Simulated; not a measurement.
Ce:
```
CELL_PARAMETERS angstrom
      0.00000     2.29623     2.29623
      2.29623     0.00000     2.29623
      2.29623     2.29623     0.00000
ATOMIC_POSITIONS crystal
  Ce 0.00000 0.00000 0.00000
```

Relaxed with PBE+D3(BJ).

**Question.** Which orbitals make up the states near the Fermi level in DFT-PBE+D3(BJ) with PAW potentials?

**Answer.** Within 0.5 eV of the Fermi level: Ce 4f 81 %, Ce 5d 15 %. Projections are on Löwdin-orthogonalised atomic valence shells; empty p or d shells of many metals are not among them.

**Question.** Tabulate the density of states.

**Answer.** States/eV per cell of 1 atom, in 0.25 eV bins, energy from the Fermi level.

| E (eV) | total | Ce 4f | Ce 5d | Ce 6s |
|---|---|---|---|---|
| -3.45 | 0.00 | 0.00 | 0.00 | 0.00 |
| -3.20 | 0.05 | 0.00 | 0.05 | 0.00 |
| -2.95 | 0.16 | 0.00 | 0.14 | 0.00 |
| -2.70 | 0.26 | 0.01 | 0.23 | 0.01 |
| -2.45 | 0.48 | 0.02 | 0.42 | 0.02 |
| -2.20 | 0.74 | 0.05 | 0.62 | 0.04 |
| -1.95 | 1.13 | 0.10 | 0.90 | 0.07 |
| -1.70 | 1.66 | 0.19 | 1.25 | 0.11 |
| -1.45 | 2.36 | 0.38 | 1.66 | 0.16 |
| -1.20 | 1.84 | 0.41 | 1.18 | 0.13 |
| -0.95 | 1.15 | 0.33 | 0.69 | 0.07 |
| -0.70 | 1.83 | 0.76 | 0.92 | 0.07 |
| -0.45 | 2.34 | 1.19 | 0.97 | 0.08 |
| -0.20 | 1.52 | 0.89 | 0.51 | 0.05 |
| 0.05 | 2.49 | 1.76 | 0.52 | 0.13 |
| 0.30 | 4.92 | 4.31 | 0.44 | 0.10 |
| 0.55 | 12.47 | 11.81 | 0.56 | 0.03 |
| 0.80 | 15.08 | 13.85 | 0.99 | 0.11 |
| 1.05 | 12.80 | 12.07 | 0.62 | 0.06 |

Space group Fm-3m (fcc (Cu type)). The cell was relaxed with PBE+D3(BJ) under the symmetry of its start. The workflow began spin-polarised and lost its moments. The volume lies over 15 % below that of the usual cell of this phase: another minimum, or an error of the functional. The 4f shell is in the valence. No Hubbard U is applied. The pairwise dispersion correction was not fitted to metals. Scalar-relativistic: spin–orbit coupling is off unless named, which matters more the heavier the elements.

Potentials: the later of the program's two PAW sets.
